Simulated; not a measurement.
ZnSnP$_{2}$ (chalcopyrite), relaxed and computed with several functionals (plane waves, PAW). Much of their spread follows the volume that each gives.

```csv
functional,V (Å³/atom),B₀ by P(V) fit (GPa)
HSE06,22.79,72.5
r²SCAN,22.60,73.5
LDA,21.70,78.0
PBEsol,22.28,?
```

Task: Fit a straight line to ln B₀ against ln V and predict the withheld value.

Result: Least squares on the 3 shown rows: ln B₀ = -1.48 × ln V + (8.911), with a scatter of 0.1 %. For PBEsol this gives 75.0. The run itself gave 73.0, a miss of 2.7 % of that, well beyond the scatter: the line misses something about this case.

All cells were relaxed under the symmetry of their starts (and spin orders); stability against distortions was not tested throughout. Spin–orbit coupling is left out wherever it is not named.

Potentials: the later of the program's two PAW sets.

The program is a plane-wave DFT code.
